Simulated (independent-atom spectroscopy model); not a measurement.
Microprobe k-ratios of Be₁₂Cr

Material: Be₁₂Cr, density 2.462 g/cm³ (from a DFT-relaxed cell). k-ratios are calculated against notional pure-element standards by Monte Carlo with 8000 tracks; absorption is included, secondary fluorescence is not, and H to Be give no line.

Input settings:

```yaml
task: "epma"
elements: ["Be", "Cr"]
counts: [12, 1]
density: 2.462   # g/cm^3
beam_energy: 15.0   # keV
take_off_angle: 40   # deg
```

Beam 15 keV at normal incidence, take-off angle 40°.

| line | mass share (%) | k-ratio | k / mass fraction | escaping fraction | mean depth (nm) |
| --- | --- | --- | --- | --- | --- |
| Cr Kα | 32.5 | 0.279 | 0.86 | 0.99 | 620 |

Run: 0.30 s of CPU time on 1 thread of Intel(R) Xeon(R) Processor @ 2.60GHz (shared host), peak memory 0.87 GiB. The time includes the standards where they had not yet been cached.
